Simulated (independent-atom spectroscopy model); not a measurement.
# Angle-resolved photoemission from 0.43 nm CeO₂ on GaN

Calculated: angle-resolved photoelectron peak ratio of a uniform film on a substrate, with effective attenuation lengths from TPP-2M inelastic mean free paths (nominal band gaps) corrected for elastic scattering by the single-scattering albedo, Dirac-Hartree-Slater cross sections, magic-angle geometry in the dipole approximation. Angles are from the surface normal. Film CeO₂ (6.84 g/cm³) on GaN (6.15 g/cm³), photon energy 1253.6 eV, peaks Ce 3d5/2 (film) and Ga 3p3/2 (substrate).

Attenuation lengths: 0.683 nm for the film peak in the film, 1.63 nm for the substrate peak in the film and 1.76 nm in the substrate.

The ratio is R = R∞·[1 − exp(−d/(L_f cos θ))]/exp(−d/(L_s cos θ)), with L_f and L_s the first two lengths and R∞ = 3.081 the ratio of the bulk signals, which holds the third.

```tsv
emission angle (°)	film/substrate ratio
0	1.87
10	1.90
20	1.99
30	2.16
40	2.43
45	2.63
50	2.90
55	3.25
```
